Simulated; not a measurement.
**How far is this Sb5Se from the hull?**

All numbers below come from an electronic-structure code, DFT PBE, scalar-relativistic, plane waves, PAW. Settings: cutoff 420 eV, Γ-centred meshes spaced at most about 0.3 Å⁻¹, and about 0.25 Å⁻¹ or finer for metals (2π included), Gaussian smearing. No spin polarisation.

Formation energies are uncorrected and refer to the elements' standard structures at the same level.

All energies are static (0 K, no zero-point motion). No dispersion correction is applied, so the spacing and binding between layers, chains or molecules are poorly described (Sb2Se3 Pnma). These runs have no spin–orbit coupling, which can matter for Sb. The reference form of Se is held partly by dispersion forces, which this level lacks.

The competitors are the elements and 2 reference phases of this chemical system (from databases or known types: Sb2Se3, SbSe), relaxed at the same level; other known phases may be missing.

The candidate was reached from: Mg5Ga type (P-6m2).

Space group P-6m2 (No. 187). a = 4.101 Å, b = 4.101 Å, c = 12.032 Å, α = 90.00°, β = 90.00°, γ = 120.00°
```
atom  site  symmetry       x       y       z
  Sb    2g       3m. 0.0000  0.0000  0.8337
  Sb    2i       3m. 0.6667  0.3333  0.6734
  Sb    1b      -6m2  0.0000  0.0000  0.5000
  Se    1e      -6m2  0.6667  0.3333  0.0000
```

Task: Into what would it decompose?

Result: Its formation energy is 0.125 eV/atom. The lowest competing mixture at this composition is this:

```
 phase    space group             source  share of atoms  ΔE_f (eV/atom)
    Sb              -            element          0.7222         -0.0015
Sb2Se3  Pnma (No. 62)  Materials Project          0.2778          -0.263
```

The lowest database cell of Sb (-0.0015) lies slightly below the reference, hence the non-zero entry.

The mixture lies at -0.074 eV/atom, and the candidate lies 199 meV/atom above it (200 meV/atom from unrounded values). The candidate matches no cell in the subsets of the Crystallography Open Database and the Materials Project at hand. It is metastable at best. Whether it is a true minimum wasn't tested by phonons. It holds Sb–Sb nets (shortest 3.05 Å).
